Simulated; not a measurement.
# Er$_{3}$Ni$_{3}$Ag$_{3}$Sb$_{3}$SI: predicting SCF behaviour

We look at Er$_{3}$Ni$_{3}$Ag$_{3}$Sb$_{3}$SI: an unrelaxed stack of two materials, with 14 atoms per cell.

```
Er Ni Sb Ag I S
1.0
     5.35338   -0.05079   -0.08157
     0.04242   -4.55690   -0.06289
    -0.17298    0.15967   11.59652
Er Ni Sb Ag I S
3 3 3 3 1 1
Direct
  0.57279 0.17003 0.10879
  0.10810 0.67348 0.30626
  0.57787 0.15973 0.50337
  0.33453 0.66277 0.09660
  0.80067 0.13623 0.30055
  0.34572 0.66270 0.50347
  0.07509 0.14365 0.09169
  0.57736 0.66954 0.30582
  0.08407 0.16763 0.50211
  0.44845 0.47877 0.70228
  0.57636 0.98247 0.85734
  0.06282 0.29714 0.89329
  0.03921 0.92768 0.70083
  0.60691 0.45298 0.91469
```

Atoms are numbered from 1 in the order listed.

All numbers below come from an electronic-structure code, DFT, PBE, PAW, plane waves, scalar-relativistic.

```yaml
Plane-wave_cutoff: 420 eV
k-point_mesh: 3×3×1 (Γ-centred)
Occupations: Fermi–Dirac smearing, 0.1 eV
Valence_electrons: 245
Spin: off
```

The starting density is a sum of atomic densities corrected by a trained network, so it is already close to self-consistency.

Spin–orbit coupling is left out, so orbital moments of the f shell are missing. A semilocal functional without U tends to delocalise d and f electrons, and can give a metal where the real compound is an insulator. Spin is off, though the compound may be magnetic.

Default run: converged in 35 iterations, with no gap on the k-mesh. The search for lower states is off, and runs that name a mixer don't switch to direct minimisation.

(1) What happens with linear mixing, β 0.7, Kerker (limit 60 iterations)?

(2) What happens with direct minimisation (limit 150 iterations)?

(3) Outcome with linear mixing, β 0.2, Kerker (limit 60 iterations)?

(4) Outcome with cutoff 30 eV (limit 60 iterations)?

Answers

(1) Not converged after 60 iterations. The run falls into a cycle of 2 steps and the residual stays around 8e+03 eV: the energy estimate swings by 340 eV, as each step overshoots and the next one undoes it.

(2) Converged in 9 iterations: the same free energy.

(3) Not converged after 60 iterations. The run falls into a cycle of 3 steps and the residual stays around 2e+03 eV: the energy estimate swings by 1.6 eV, and the same densities come round again, as the steps overshoot.

(4) Input refused. inconsistent input (basis.ecutwfc, kpoints): the smallest per-k basis holds n_pw = 101 plane waves (k-point 2, counted from 0 among those solved) but the deck needs at least 124 band(s) per channel, and no run solves more bands than the smallest per-k basis has plane waves [...]

Timing: 4 of the runs behind this (inputs of 14 atoms; 2 unconverged or failed) lasted 35 s to 8.7 min of wall time each, on 2 threads of Arm Neoverse V1. Launch command: `dft run input.yaml --threads 2 --pin off --max-ram 5120MiB --backend cpu --events-out ev --progress --plain --runs-dir out`. The hosts were shared with other jobs. The program was a development build.
